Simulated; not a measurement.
Values for one crystal, relaxed and computed with PBEsol (plane waves, PAW); other levels are named.

| Item | Result |
|---|---|
| Volume per atom | 12.63 Å³ |
| Electronic character | metallic (no gap) |
| Gap with spin–orbit coupling | none (metallic) |
| Formation energy from the elements (no fitted shifts) | -0.41 eV/atom |
| Bulk modulus (Birch–Murnaghan fit) | 308 GPa |
| Pressure derivative B′ | 4.8 |
| Density of states at the Fermi level | 0.12 states/eV per atom (mean over ±0.08 eV) |

**Question.** Pick the material that matches.
(A) YSi2, MoSi2 or CaC2 type
(B) AlP, CsCl type
(C) MnSi, P2_13 (Mn on 4a, Si on 4a)
(D) SiOs, CsCl type

**Answer.** D, SiOs, CsCl type

Space group Pm-3m (CsCl type). The workflow started from a Materials Project entry (that database holds measured and hypothetical structures alike); the Crystallography Open Database copy checked does not list it. COD files the formula under space group No. 198. Its standing as an ambient phase is unchecked. The cell was relaxed with PBEsol under the symmetry of its start; its stability against distortions is not shown here. No spin polarisation was allowed. The references are the lowest solids computed at this level, not always the standard phases. Spin–orbit coupling is left out wherever it is not named.

Potentials: the later of the program's two PAW sets.
